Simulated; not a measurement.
Starting cell, NaNbO₃ (cubic perovskite):

```
NaNbO3
1.0
    7.88850     0.00000     0.00000
    3.94425     3.94425     0.00000
    3.94425     0.00000     3.94425
Na Nb O
2 2 6
Direct
  0.00000   0.00000   0.00000
  0.50000   0.00000   0.00000
  0.75000   0.50000   0.50000
  0.25000   0.50000   0.50000
  0.50000   0.50000   0.50000
  0.00000   0.50000   0.50000
  0.00000   0.50000   0.00000
  0.50000   0.50000   0.00000
  0.00000   0.00000   0.50000
  0.50000   0.00000   0.50000
```

The atoms are displaced by Q × the pattern below (from a DFPT mode at R = (0.5, 0.5, 0.5), largest move 1; Q in Å), at fixed cell. It is one choice among 3 degenerate patterns. (q is in reciprocal vectors of the primitive cell; the cell shown is doubled to hold the pattern.)

```
atom      x       y       z
----  -----  ------  ------
O7    0.000   1.000   0.000
O8    0.000  -1.000   0.000
O9    0.000   0.000  -1.000
O10   0.000   0.000   1.000
```

Atoms not listed stay in place.

Computed with PBEsol (plane waves to 420 eV, PAW, scalar-relativistic). k mesh 8×8×8 (Γ-centred), Fermi-Dirac smearing 0.05 eV. E stands for the smeared free energy. NaNbO3 is run without spin polarisation. NaNbO3 was relaxed with its symmetry unable to fall. This is a high-temperature form of NaNbO3. The zero of ΔE is the undisplaced structure.

### Question
What ΔE (meV/cell) does the calculation give at Q (Å) = -0.660, -0.550, -0.330, -0.220, 0.330, 0.550?

### Answer
```csv
Q (Å),ΔE (meV/cell)
-0.660,805
-0.550,267
-0.330,-78
-0.220,-62
0.330,-78
0.550,267
```

(For displaced atoms, the force is minus the slope of the energy, and its curvature is a force constant, which sets phonon frequencies.)
